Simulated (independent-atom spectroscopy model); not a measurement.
Calculated: angle-resolved photoelectron peak ratio of a uniform film on a substrate, with effective attenuation lengths from TPP-2M inelastic mean free paths (nominal band gaps) corrected for elastic scattering by the single-scattering albedo, Dirac-Hartree-Slater cross sections, magic-angle geometry in the dipole approximation. Angles are from the surface normal. Film InP (4.67 g/cm³) on GaN (6.15 g/cm³), photon energy 1486.7 eV, peaks In 3d5/2 (film) and Ga 2p3/2 (substrate).

Attenuation lengths: 2.01 nm for the film peak in the film, 0.891 nm for the substrate peak in the film and 0.707 nm in the substrate.

Question: The model is R = R∞·[1 − exp(−d/(L_f cos θ))]/exp(−d/(L_s cos θ)), with L_f and L_s the lengths of the film and substrate peaks in the film, and R∞ = 0.7605 the ratio of the two bulk signals. How thick is the film?

```
emission angle (°)  film/substrate ratio
                 0                 0.277
                10                 0.284
                20                 0.303
                30                 0.342
                40                 0.412
                45                 0.468
                50                 0.547
                55                 0.664
```

Answer: d = 0.48 nm. At normal emission 1 − exp(−d/L_f) = 0.213 and exp(−d/L_s) = 0.583, which gives R ≈ 0.277.
